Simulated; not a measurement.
input.yaml

```yaml
crystal:
  lattice:
    - [2.1583270169, 1.2440199254, 6.8921986224]
    - [-2.1448618638, 1.2805424926, 6.8815276034]
    - [0.0383620475, -2.4931191374, 6.8812564218]
  atoms:
    - { symbol: In, position: [0.0, 0.0, 0.0] }
    - { symbol: Sn, position: [0.5, 0.5, 0.5] }
    - { symbol: Te, position: [0.7567428546, 0.7350569005, 0.7630275282] }
    - { symbol: Te, position: [0.2432571454, 0.2649430995, 0.2369724718] }
basis:
  ecutwfc: 420
kpoints:
  mp_grid: { grid: [10, 10, 10] }
hamiltonian:
  xc: pbe
scf:
  occupations: { method: gaussian, width: 0.1 }
output:
  forces: true
  stress: true
  eigenvalues: true
```

Launched with
```bash
dft run input.yaml --threads 1 --pin off --max-ram 1331MiB --backend cpu --events-out ev --progress --plain --runs-dir out
```

These are results of DFT PBE, scalar-relativistic, plane waves, PAW, not measurements.

Part of what the program printed, abridged (iterations and final results):

```
SCF iter   1: F=—  HF=-25582.669226 eV  |F-HF|=—  |Δ(HF+E_count)|=         —  Δρ=1.37e-3  dr2=1.53e-3  ethr=1.77e-3  ⟨swp⟩=8.4  Hψ=81818  notcnv=0
the mixing steps aren't corrected for partly filled atomic shells, since the memory limit or a GPU had no room for it. The iterations and, of several solutions, the one reached can differ
SCF iter   2: F=—  HF=-25582.666552 eV  |F-HF|=—  |Δ(HF+E_count)|=   2.67e-3  Δρ=7.37e-4  dr2=7.28e-4  ethr=2.59e-6  ⟨swp⟩=2.4  Hψ=37412  notcnv=0
SCF iter   3: F=—  HF=-25582.666519 eV  |F-HF|=—  |Δ(HF+E_count)|=   3.36e-5  Δρ=4.09e-4  dr2=2.01e-4  ethr=1.23e-6  ⟨swp⟩=2.5  Hψ=29422  notcnv=0
SCF iter   4: F=—  HF=-25582.666567 eV  |F-HF|=—  |Δ(HF+E_count)|=   4.80e-5  Δρ=1.18e-4  dr2=1.91e-5  ethr=3.40e-7  ⟨swp⟩=2.2  Hψ=24303  notcnv=0
SCF iter   5: F=—  HF=-25582.666565 eV  |F-HF|=—  |Δ(HF+E_count)|=   1.45e-6  Δρ=4.25e-5  dr2=4.18e-6  ethr=3.23e-8  ⟨swp⟩=2.0  Hψ=32235  notcnv=0
SCF iter   6: F=—  HF=-25582.666565 eV  |F-HF|=—  |Δ(HF+E_count)|=   3.70e-8  Δρ=1.29e-5  dr2=6.97e-7  ethr=7.09e-9  ⟨swp⟩=2.0  Hψ=24629  notcnv=0
SCF iter   7: F=-25582.666565 eV  HF=-25582.666565 eV  |F-HF|=2.16e-8  |Δ(HF+E_count)|=   1.15e-7  Δρ=5.57e-6  dr2=4.11e-8  ethr=1.69e-10  ⟨swp⟩=8.2  Hψ=85194  notcnv=0
SCF 1 converged in 7 iterations: F = -25582.666565 eV  dr2 = 4.11e-8
SCF converged after 7 iterations
Free energy (F): -25582.666565 eV
Harris-Foulkes:  -25582.666565 eV  (|F-HF|=2.16e-8)
Internal energy: -25582.655947 eV  (E = F + TS)
E sigma→0 (E₀):  -25582.661256 eV
Entropy (-TS):   -0.010619 eV (-2.655 meV/atom)
Fermi energy:    10.926717 eV
--- Per-component energies (eV) ---
  E_band       = -563.374041
  E_kinetic    = 794.013024
  E_local      = -4224.994368  (includes V_loc(G=0)·N_el)
  E_nonlocal   = -285.790157
  E_hartree    = 2486.989238
  E_xc         = -850.311332
  E_vxc        = -408.382222  (∫ρ·V_xc dr)
  E_paw        = -17612.131526  (= ΣΔE_a)
  E_vpaw       = -1412.209807  (= ΣTr[D̂ρ^β])
  E_aug_tail   = -0.000345  (compensation charges beyond the density's cutoff)
  E_ewald      = -5890.430480
  E_smearing   = -0.010619  (= −TS)
--- Forces (eV/Å), atoms counted from 1 ---
  atom   1  In     0.00000000     0.00000000     0.00000000
  atom   2  Sn     0.00000000     0.00000000     0.00000000
  atom   3  Te    -0.31282880     0.25952386    -0.40621001
  atom   4  Te     0.31282880    -0.25952386     0.40621001
--- Stress (GPa, compression-positive) ---
        7.754941       0.636861       0.532819
        0.636861       8.208707      -0.253375
        0.532819      -0.253375       8.014324
  P = ⅓ Tr σ = 7.9927 GPa (79.927 kbar)
--- Band table (eV; the first three rows and the last of 504) ---
  k-point 0: bands = ["-26.1734", "-26.1733", "-26.1705", "-26.1704", "-26.1645", "-26.1629", "-26.1595", "-26.1575", "-26.1559", "-26.1552", "-10.7545", "-10.7463", "-10.7295", "-10.7261", "-10.7245", "-3.7635", "-3.7473", "-3.7137", "-3.6981", "-3.6961", "-2.2764", "-0.7327", "3.0203", "8.0252", "8.8096", "8.9271", "9.2112", "9.2175", "9.2802", "11.3972", "11.8873", "12.1183", "12.3846", "15.6352", "15.7735", "15.8434"]
  k-point 1: bands = ["-26.1733", "-26.1732", "-26.1705", "-26.1704", "-26.1645", "-26.1630", "-26.1595", "-26.1575", "-26.1558", "-26.1551", "-10.7561", "-10.7457", "-10.7287", "-10.7259", "-10.7247", "-3.7677", "-3.7523", "-3.7116", "-3.6998", "-3.6948", "-2.1884", "-0.6747", "3.1179", "7.0548", "8.3529", "8.7659", "9.0730", "9.1321", "9.9241", "10.9869", "12.0834", "12.3795", "13.8281", "14.6413", "15.3081", "15.5549"]
  k-point 2: bands = ["-26.1730", "-26.1729", "-26.1704", "-26.1704", "-26.1644", "-26.1632", "-26.1593", "-26.1577", "-26.1555", "-26.1550", "-10.7603", "-10.7442", "-10.7271", "-10.7257", "-10.7238", "-3.7934", "-3.7525", "-3.7094", "-3.7001", "-3.6904", "-1.9287", "-0.5265", "3.3630", "5.9401", "7.0293", "8.3878", "8.7711", "8.9361", "10.1661", "11.0879", "12.9510", "13.0546", "13.4408", "14.8776", "15.2909", "15.7977"]
  k-point 503: bands = ["-26.1733", "-26.1733", "-26.1705", "-26.1704", "-26.1639", "-26.1636", "-26.1587", "-26.1583", "-26.1556", "-26.1554", "-10.7545", "-10.7463", "-10.7294", "-10.7261", "-10.7245", "-3.7632", "-3.7473", "-3.7126", "-3.6982", "-3.6961", "-1.8749", "-1.4550", "4.5827", "5.6019", "8.7930", "8.9748", "9.0591", "9.2021", "10.6516", "11.2043", "12.7029", "13.0079", "13.5383", "13.7430", "13.9564", "14.0622"]
```

Self-consistency was reached.

Time and hardware: the PBE single point behind this (4 atoms in its input) took 57 s of wall time on one thread (processor not recorded). The program was a development build.
